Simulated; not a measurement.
CoPtO2 (delafossite type, space group R-3m)

```yaml
crystal:
  lattice:
    - [1.42684, 0.82379, 5.96805]
    - [-1.42684, 0.82379, 5.96805]
    - [0.00000, -1.64757, 5.96805]
  atoms:
    - { symbol: Pt, position: [0.00000, 0.00000, 0.00000] }
    - { symbol: Co, position: [0.50000, 0.50000, 0.50000] }
    - { symbol: O, position: [0.11235, 0.11235, 0.11235] }
    - { symbol: O, position: [0.88765, 0.88765, 0.88765] }
```

Scan: atom 2 (Co, nearest neighbour O at 1.913 Å; its periodic images, 2.9 Å or more away, move with it) is displaced along Cartesian x, direction (1.000, 0.000, 0.000) in Cartesian axes, by s. The other atoms stay.

Calculation: PBE (plane waves to 420 eV, PAW, scalar-relativistic). k mesh 13×13×13 (Γ-centred), Fermi-Dirac smearing 0.05 eV. E stands for the smeared free energy. With partly filled bands, energies and forces of such displacements shift with the k mesh and the smearing. On this mesh the relaxed cell isn't quite at rest: it carries a pressure of -0.2 GPa (compression positive) at the zero of the scan. CoPtO2 is run without spin polarisation and with no Hubbard U. CoPtO2 was placed on the delafossite prototype; in this space group it isn't among the measured cells at hand, so whether it has been observed is unchecked. CoPtO2 was relaxed with its symmetry unable to fall. Spin-orbit coupling is left out, though Pt is heavy. The zero of ΔE is the undisplaced structure.

The scan covers s from -0.380 to 0.380 Å in 11 points.

Task: Is this a single well or a double well?

Result: A single well with its minimum at or next to zero displacement.

Task: Is the energy the same for equal positive and negative displacements?

Result: Even: the same for both signs. With its periodic images moving along, the atom's site symmetry in this cell is -3m.

Task: What force acts on the atom along the line at s = -0.380 Å?

Result: 8.19 eV/Å.

Task: What is the force constant k = d²E/ds² of this move at s = 0?

Result: 25.4 eV/Å².

(A displaced cell: forces are minus the slopes of the energy, force constants its curvatures, and phonons follow from these.)
